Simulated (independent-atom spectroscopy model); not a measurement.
k-ratios are calculated against notional pure-element standards by Monte Carlo with 8000 tracks; absorption is included, secondary fluorescence is not, and H to Be give no line.

Question: At 15 keV and take-off angle 40° a compound of density 5.733 g/cm³ gives the k-ratios La Lα 0.603, Mg Kα 0.0233, Cu Kα 0.319. It holds only these elements. What is its simplest formula?

Answer: The composition follows by iterating the matrix correction: La₂MgCu₂, with mass fractions La 64.7 %, Mg 5.7 %, Cu 29.6 %. The matrix corrections, mass fraction over k-ratio, are La 1.07, Mg 2.43, Cu 0.93; the escaping fractions of the generated X-rays are La 0.94, Mg 0.28, Cu 0.96.

Run: 0.59 s of CPU time on 1 thread of Intel(R) Xeon(R) Processor @ 2.60GHz (shared host), peak memory 0.87 GiB. The time includes the standards where they had not yet been cached.
